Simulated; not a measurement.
Q: Monolayer GaAs (buckled honeycomb, P3m1 in the vacuum cell, 2 atoms) is relaxed with DFT-r²SCAN+D4 with PAW potentials. What in-plane lattice and thickness result?

A: a = 3.991 Å; 0.51 Å between the outermost nuclei.

Band gap: 1.69 eV (indirect). Valence-band maximum: at K. Conduction-band minimum: at Γ. Ionisation potential (Kohn–Sham): 5.02 eV to the vacuum level on the Ga side, 5.81 eV to that on the As side. Electron affinity (Kohn–Sham): 3.33 eV from the vacuum level on the Ga side, 4.12 eV from that on the As side. Electron effective mass, in the valley at Γ: 0.084 mₑ. Hole effective mass, in the valley at K: 0.57 mₑ. Step of the vacuum level across the layer: 0.79 eV. HSE06 gap on the r²SCAN+D4 cell: 2.07 eV.

The layer was typed in or built on a layer type; whether it exists free-standing was not checked. Symmetry was held in the r²SCAN+D4 relaxation; whether a distortion lowers the energy is not shown. Spin–orbit coupling is left out wherever it is not named.

Potentials: the later of the program's two PAW sets.
